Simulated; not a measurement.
TbAl$_{2}$Si$_{2}$:
```
TbAl2Si2
1.0
    4.18446     0.00000     0.00000
   -2.09223     3.62385     0.00000
    0.00000     0.00000     6.63187
Tb Al Si
1 2 2
Direct
  0.00000   0.00000   0.00000
  0.33333   0.66667   0.64175
  0.66667   0.33333   0.35825
  0.33333   0.66667   0.26140
  0.66667   0.33333   0.73860
```
Starting moments (μB, in the order of the atoms Tb Al Al Si Si): 6.0 0.0 0.0 0.0 0.0.

Relaxed with r²SCAN. Special points in fractions of this cell's reciprocal vectors: Γ (0.000, 0.000, 0.000); M (0.500, 0.000, 0.000); K (0.333, 0.333, 0.000); A (0.000, 0.000, 0.500); L (0.500, 0.000, 0.500); H (0.333, 0.333, 0.500).

Q: List the band energies nearest the Fermi level at these points for r²SCAN (plane waves, PAW).

A: In eV from the Fermi level; about four levels below and three above (degenerate sets whole), none deeper than 8.9 eV; points with the same levels are listed once.

| k | below | above |
|---|---|---|
| Γ ↑ | -2.72 -2.72 -0.55 -0.42 -0.42 | 0.41 0.41 0.41 |
| M ↑ | -3.40 -3.33 -2.59 -1.40 | 1.95 2.19 3.11 |
| K ↑ | -4.50 -3.25 -3.25 -2.92 | 1.09 2.35 2.41 2.41 |
| A ↑ | -2.06 -2.06 -1.91 -1.91 -0.17 | 0.18 0.18 1.48 |
| L ↑ | -3.34 -1.76 -1.38 -1.04 | 0.17 1.51 1.66 |
| H ↑ | -4.49 -4.13 -2.56 -2.56 | 0.69 0.69 2.24 |
| Γ ↓ | -0.90 -0.90 -0.51 -0.37 | 0.70 0.70 0.88 |
| M ↓ | -3.25 -2.41 -1.16 -1.02 | 0.21 0.25 0.26 |
| K ↓ | -3.10 -3.10 -2.77 -1.01 | 0.22 0.22 0.26 |
| A ↓ | -1.86 -1.86 -1.12 -0.06 | 0.09 0.31 0.31 |
| L ↓ | -1.41 -1.05 -0.71 -0.25 | 0.26 0.30 0.57 |
| H ↓ | -3.94 -2.45 -2.45 -1.01 | 0.19 0.19 0.23 |

Space group P-3m1. The workflow started from an entry of the Crystallography Open Database (COD). Its standing as an ambient phase is unchecked. Symmetry was held in the r²SCAN relaxation; its stability against distortions is not shown here. Spin order of the final state: ferromagnetic, the only order run, not a proven ground state. The cell computed holds one magnetic atom, so no antiferromagnetic order was within reach. The 4f shell is in the valence, and the state reached may lie above the lowest one. Other orbital occupations within this spin state were not tried. No Hubbard U is applied. Scalar-relativistic: spin–orbit coupling is off unless named, which matters more the heavier the elements.

Potentials: the later of the program's two PAW sets.
